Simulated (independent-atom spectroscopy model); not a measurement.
# ScPRu: ion backscattering

Material: ScPRu, density 6.555 g/cm³ (from a DFT-relaxed cell). Simulated ion backscattering from a thin film (Rutherford cross sections with L'Ecuyer screening, mean atomic weights, no energy loss or resonances); ideal resolution, and atoms about as light as the ion give no peak.

Conditions: 2 MeV ⁴He ions, scattering angle 170°.

| energy (keV) | assignment | relative intensity | kinematic factor | cross section (b/sr) |
| --- | --- | --- | --- | --- |
| 1194 | P | 11.3 | 0.5970 | 0.286 |
| 1403 | Sc | 22.6 | 0.7016 | 0.569 |
| 1709 | Ru | 100.0 | 0.8545 | 2.52 |
